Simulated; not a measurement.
The relaxed structure here is a generated cell of MoRu: the first start was made by placing the elements on the sites of a structure type, and the end was not matched to a known phase here, so it may be hypothetical.

One stationary structure of MoRu. Space group P6₃/mmc (No. 194), close-packed layers of Mo and Ru in turn, in double-hcp stacking (the occupied sites are those of NiAs, but not its axial ratio or coordination). Method: PBEsol (plane waves to 420 eV, PAW, scalar-relativistic).

Space group P6₃/mmc (No. 194); a = b = 2.742 Å, c = 8.782 Å, α = β = 90.00°, γ = 120.00°

```csv
atom,site,symmetry,x,y,z
Mo,2c,-6m2,0.3333,0.6667,0.2500
Ru,2a,-3m.,0.0000,0.0000,0.0000
```

```json
{
  "volume_per_atom": "14.29 Å³",
  "density": "11.44 g/cm³",
  "band_gap": "zero (metallic)",
  "Density of states at the Fermi level": "about 0.78 states/eV/atom (0.05 eV Fermi–Dirac broadening, 19×19×6 k-mesh)",
  "shortest_distances": "Mo–Ru 2.71 Å; Mo–Mo 2.74 Å; Ru–Ru 2.74 Å",
  "k-mesh": "19×19×6"
}
```

The run was made without spin polarisation, so magnetism was not tested.

The run could not lose the symmetry of its start: the end is stationary, and may be a saddle point rather than a minimum.
